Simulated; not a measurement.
# Computed properties of Ru

Ru:
```xyz
1
Lattice="-1.5984 1.5984 1.3529 1.5984 -1.5984 1.3529 1.5984 1.5984 -1.3529" Properties=species:S:1:pos:R:3 pbc="T T T"
Ru     0.0000     0.0000     0.0000
```
Starting moments (μB, in the order of the atoms Ru): 0.5.

Space group I4/mmm (No. 139), body-centred tetragonal; conventional cell a = b = 3.197 Å, c = 2.706 Å, α = β = γ = 90.00°.

Method: plane-wave PAW PBEsol. Geometry: relaxed at this level of theory. Other levels are named where they apply.

Cell and energy:

```json
{
 "volume_per_atom": "13.83 Å³",
 "density": "12.14 g/cm³"
}
```

Electronic structure:

```json
{
  "electronic_character": "metallic (no gap)",
  "Density of states at the Fermi level": "1.3 states/eV per atom (mean over ±0.08 eV)"
}
```

Magnetism:

```json
{
  "magnetic_order": "ferromagnetic",
  "net_moment": "0.51 μB per atom"
}
```

Mechanics:

```json
{
  "Bulk modulus (Birch–Murnaghan fit)": "303 GPa",
  "Pressure derivative B′": "4.9"
}
```

The start of the workflow was typed in or built on a structure type; neither database checked (COD, Materials Project) lists it. It is not the phase usual at ambient conditions (space group No. 194). The PBEsol relaxation kept the symmetry of its start; whether a distortion lowers the energy is not shown. Magnetic state: ferromagnetic, chosen from 4 collinear starts compared on coarse meshes (ties went to the first, and starts can fall back to one state), not a proven ground state. Axis ratios of metals converge slowly with the k-mesh, so a and c are less sure than the volume. Scalar-relativistic: spin–orbit coupling is off unless named, which matters more the heavier the elements.

Potentials: the earlier of the program's two PAW sets. The files were generated under PBE; for other functionals the program regenerates the frozen cores, and for LDA and PBEsol the local potential too.
